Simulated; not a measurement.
Computed scan of one atom of the cell: CdI2 (CdI2 type)

Starting cell, CdI2 (CdI2 type):

```yaml
crystal:
  lattice:
    - [4.24651, 0.00000, 0.00000]
    - [-2.12326, 3.67759, 0.00000]
    - [0.00000, 0.00000, 6.89622]
  atoms:
    - { symbol: Cd, position: [0.00000, 0.00000, 0.00000] }
    - { symbol: I, position: [0.33333, 0.66667, 0.24938] }
    - { symbol: I, position: [0.66667, 0.33333, 0.75062] }
```

Scan: atom 2 (I, nearest neighbour Cd at 2.995 Å; its periodic images, 4.2 Å or more away, move with it) is displaced along Cartesian [111], direction (0.577, 0.577, 0.577) in Cartesian axes, by s. The other atoms stay.

These are r2SCAN+rVV10 (plane waves to 500 eV, PAW, scalar-relativistic) values and carry that method's errors. k mesh 7×7×4 (Γ-centred), Fermi-Dirac smearing 0.05 eV. The energy includes the smearing's −TS. Compression counts positive. F∥ is the force on the atom along that direction. F⊥ is the part of the force across the line. CdI2 was relaxed with its symmetry unable to fall. Spin-orbit coupling is left out, though I is heavy. The zero of ΔE is the undisplaced structure.

```tsv
s (Å)	ΔE (eV/cell)	P (GPa)	|F⊥| (eV/Å)	F∥ (eV/Å)
-0.300	0.1299	2.09	0.531	0.968
-0.240	0.0793	1.56	0.402	0.723
-0.180	0.0425	1.09	0.286	0.506
-0.120	0.0180	0.68	0.182	0.315
-0.060	0.0043	0.31	0.087	0.147
0.000	0.0000	0.00	0.000	0.000
0.060	0.0039	-0.27	0.080	-0.127
0.120	0.0149	-0.50	0.154	-0.238
0.180	0.0322	-0.69	0.224	-0.334
0.240	0.0547	-0.85	0.290	-0.416
0.300	0.0819	-0.97	0.353	-0.487
```

Derived quantities:

```
Property                                                                                                                                               Result
--------------------------------------------------------  ---------------------------------------------------------------------------------------------------
Energy at s = 0.300 Å                                                                                                                           81.9 meV/cell
Force along the line at s = -0.300 Å                                                                                                               0.968 eV/Å
Symmetry of the curve                                                                                     not even: the negative side lies higher at ±0.300 Å
Shape of the curve                                                                             a single well with its minimum at or next to zero displacement
Force constant k = d²E/ds² at s = 0 (finite differences)                                                                                           2.28 eV/Å²
Harmonic estimate at the end of the scan                  ½ks² = 102.5 meV/cell against the computed 81.9 meV/cell, so the well is softer than harmonic there
```

(For displaced atoms, the force is minus the slope of the energy, and its curvature is a force constant, which sets phonon frequencies.)
